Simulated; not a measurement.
**Question.** Name crystals whose computed values (r²SCAN (plane waves, PAW)) fall in these windows: G_Hill (GPa) 120 to 150; highest Γ mode, no LO–TO term (cm⁻¹) 330 to 430; Θ_D (K) 510 to 710.

**Answer.** 

```json
[
 {"crystal": "NbN, rock salt", "G_Hill (GPa)": "134", "highest Γ mode, no LO–TO term (cm⁻¹)": "386", "Θ_D (K)": "609"},
 {"crystal": "MoP, P-6m2 (Mo on 1a, P on 1f)", "G_Hill (GPa)": "146", "highest Γ mode, no LO–TO term (cm⁻¹)": "407", "Θ_D (K)": "605"}
]
```
Others may fit too.

All cells were relaxed under the symmetry of their starts (and spin orders); stability against distortions was not tested throughout. Rows with no word on spin ran without spin polarisation. Spin–orbit coupling is left out wherever it is not named.

Potentials: the later of the program's two PAW sets.
